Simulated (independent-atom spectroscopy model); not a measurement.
La₅Ge₃: calculated X-ray and electron spectroscopy data

Density 6.181 g/cm³ (from a DFT-relaxed cell); formula mass 912 g/mol; mass fractions La 76.1 %, Ge 23.9 %.

**Photon attenuation.** Mixture-rule values, computed from tabulated elemental coefficients (Elam et al. 2002): photoabsorption, coherent and incoherent scattering.

| hν (keV) | μ/ρ (cm²/g) | half-value layer (mm) | photo (%) | coherent (%) | incoherent (%) |
| --- | --- | --- | --- | --- | --- |
| 5 | 255.3 | 0.00439 | 98.2 | 1.8 | 0.0 |
| 13.7 | 92.74 | 0.0121 | 97.9 | 2.1 | 0.1 |
| 15 | 73.09 | 0.0153 | 97.5 | 2.4 | 0.1 |
| 80 | 3.407 | 0.329 | 92.3 | 4.4 | 3.3 |
| 122.1 | 1.136 | 0.987 | 84.2 | 6.3 | 9.5 |
| 150 | 0.6868 | 1.63 | 77.6 | 7.2 | 15.1 |
| 175 | 0.4822 | 2.33 | 71.4 | 7.8 | 20.9 |
| 200 | 0.3624 | 3.09 | 65.0 | 8.1 | 26.9 |
| 424 | 0.1139 | 9.85 | 26.6 | 6.2 | 67.2 |
| 661.7 | 0.07704 | 14.6 | 13.2 | 3.9 | 82.9 |

**X-ray fluorescence.** Simulated primary fluorescence of a thick homogeneous sample (Sherman equation, xraylib cascade cross sections); no secondary enhancement or detector response. Only a fixed set of main lines is modelled (Kα, Kβ; from Sc Lℓ, Lη, Lα, Lβ1-4,6,15, Lγ1-3; from Gd Mα and Mβ, which are rough), and Siegbahn partners within 80 eV are merged at their weighted mean. Lines under 1 keV or 0.3 % are left out.

Conditions: 40 keV photons, incidence 90°, take-off 30° from the surface.

| energy (keV) | assignment | relative intensity | depth (μm) |
| --- | --- | --- | --- |
| 4.649 | La Lα1,2 | 0.73 | 2.5 |
| 5.042 | La Lβ1 | 0.47 | 3.1 |
| 9.876 | Ge Kα1,2 | 0.86 | 4.6 |
| 33.034 | La Kα2 | 53.6 | 42 |
| 33.442 | La Kα1 | 100.0 | 43 |
| 37.720 | La Kβ3 | 11.5 | 49 |
| 37.801 | La Kβ1 | 22.4 | 49 |
| 38.728 | La Kβ2 | 7.5 | 50 |

The depth is the 1/e sampling depth of each line in this geometry.

**Photoelectron survey.** Simulated survey. Each area is atoms × Dirac-Hartree-Slater cross section × dipole angular factor (unpolarised light) × TPP-2M mean free path, with flat transmission and tabulated elemental binding energies, so there are no chemical shifts. The TPP-2M gap parameter is set to 0, which shortens the paths if the solid is an insulator. Listed are full shells bound by more than 14 eV, with kinetic energy above 150 eV and area above 1 % of the strongest (a doublet is listed only if both partners pass the cuts on binding and kinetic energy, and then whole if its stronger partner passes 1 %); Auger lines and the 2s levels of N, O and F are left out, and shallow levels are bands in real solids.

Conditions: photon energy 1486.7 eV, 45° between source and analyser.

| binding energy (eV) | assignment | relative intensity |
| --- | --- | --- |
| 16.8 | La 5p3/2 | 2.8 |
| 19.3 | La 5p1/2 | 1.4 |
| 29.2 | Ge 3d5/2 | 3.4 |
| 29.8 | Ge 3d3/2 | 2.3 |
| 34.3 | La 5s | 1.4 |
| 102.5 | La 4d5/2 | 23.7 |
| 105.3 | La 4d3/2 | 16.4 |
| 120.8 | Ge 3p3/2 | 8.5 |
| 124.9 | Ge 3p1/2 | 4.4 |
| 180.1 | Ge 3s | 3.9 |
| 196.0 | La 4p3/2 | 16.0 |
| 205.8 | La 4p1/2 | 7.7 |
| 274.7 | La 4s | 6.0 |
| 836.0 | La 3d5/2 | 100.0 |
| 853.0 | La 3d3/2 | 68.2 |
| 1128.0 | La 3p3/2 | 29.0 |
| 1209.0 | La 3p1/2 | 11.3 |
| 1217.0 | Ge 2p3/2 | 28.2 |
| 1248.1 | Ge 2p1/2 | 13.6 |

**Electron-excited X-ray lines.** Simulated for a thin foil from relativistic binary-encounter-Bethe cross sections with tabulated yields, Coster-Kronig feeding and branching; no absorption or detector response. Only a fixed set of main lines is modelled (Kα, Kβ; from Sc Lℓ, Lη, Lα, Lβ1-4,6,15, Lγ1-3; from Gd Mα and Mβ, which are rough), and Siegbahn partners within 80 eV are merged at their weighted mean. Lines under 0.5 % are left out.

Conditions: 60 keV beam, spectrum up to 20 keV.

```
energy (keV)  assignment  relative intensity
       1.037       Ge Lℓ                 3.8
       1.068       Ge Lη                 1.4
       1.188    Ge Lα1,2                77.6
       1.219      Ge Lβ1                32.7
       1.291    Ge Lβ3,4                 4.2
       4.121       La Lℓ                 3.9
       4.529       La Lη                 1.2
       4.649    La Lα1,2               100.0
       5.042      La Lβ1                43.7
       5.062      La Lβ4                 6.6
       5.143      La Lβ3                10.2
       5.212      La Lβ6                0.89
       5.384   La Lβ2,15                16.3
       5.792      La Lγ1                 7.3
       6.069    La Lγ2,3                 3.9
       9.876    Ge Kα1,2                45.8
      10.980    Ge Kβ1,3                 6.6
```
